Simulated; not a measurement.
Formation energy of CrB-type AcSb

Level of theory: DFT, PBEsol, scalar-relativistic, no spin polarisation; plane waves to 600 eV with PAW datasets, Γ-centred 8×8×6 mesh, 0.05 eV Gaussian smearing; PAW files: the program's generated set soft_2.

This is a trial structure made by placing the elements on a prototype's sites, so it needn't be the stable form.

The structure is orthorhombic, space group Cmcm (No. 63). Conventional cell: a = 4.399 Å, b = 12.460 Å, c = 5.105 Å, α = 90.00°, β = 90.00°, γ = 90.00°. Ac (site symmetry m2m) has 7 Sb at 3.29 to 3.67 Å as nearest neighbours. Sb (site symmetry m2m) is surrounded by 7 Ac at 3.29 to 3.67 Å and 2 Sb at 3.79 Å. (Neighbours are counted to 15 % beyond the shortest distance.)

The elements were computed in their standard states with the same datasets, cutoff and functional (metals past bismuth relaxed, though not below 94.5 % of their measured volumes, the rest of the way estimated from pressure and bulk modulus). Absolute energies hang on the potentials; compare differences alone.

Energy of the relaxed cell (4 atoms, smearing extrapolated to zero): -44537.326 eV. Elements, in eV/atom: Ac -15858.377, Sb -6408.087.

Question: What is the formation energy?

Answer: [-44537.326 − (2 × -15858.377 + 2 × -6408.087)] / 4 = -1.10 eV/atom, or -106 kJ per mole of atoms.

The value is for 0 K, without zero-point energy. A negative value shows stability against the elements alone, not against other compounds or structures.

Formal charges Ac³⁺, Sb³⁻ balance and leave closed shells on every ion, yet the run finds no gap: the anions' valence bands overlap the cations' empty bands by 0.2 eV on the mesh. Semilocal functionals make gaps too small, by up to about 1 eV in such compounds, so the real crystal may have a narrow gap or be a semimetal.

For elements this heavy, spin–orbit coupling would shift levels and gaps; it isn't included here.
